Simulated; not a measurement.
SnSe2 (R3m), relaxed and computed with several functionals (plane waves, PAW).

```json
[
 {"functional": "PBE+D3(BJ)", "a (Å)": "3.839", "c (Å)": "17.091", "V (Å³/atom)": "24.24", "ΔH_f (eV/atom)": "-0.16"},
 {"functional": "LDA", "a (Å)": "3.805", "c (Å)": "16.775", "V (Å³/atom)": "23.37", "ΔH_f (eV/atom)": "-0.15"},
 {"functional": "r²SCAN+D4", "a (Å)": "3.782", "c (Å)": "18.358", "V (Å³/atom)": "25.27", "ΔH_f (eV/atom)": "-0.17"}
]
```

Constructed cells (a structure type filled with these elements, in neither database checked): SnSe2, R3m (Sn on 3a, Se on 3a, Se on 3a). Weakly bound layers, chains or molecules computed without a dispersion correction, so cells and soft constants are ill determined: SnSe2, R3m (Sn on 3a, Se on 3a, Se on 3a) with LDA. All cells were relaxed under the symmetry of their starts (and spin orders); stability against distortions was not tested throughout. Scalar-relativistic: spin–orbit coupling is off unless named, which matters more the heavier the elements.

Potentials: the earlier of the program's two PAW sets. The files were generated under PBE; for other functionals the program regenerates the frozen cores, and for LDA and PBEsol the local potential too.

The program is a plane-wave DFT code.

Formation energies count from the lowest solids of the elements computed at the same level, not from gases.
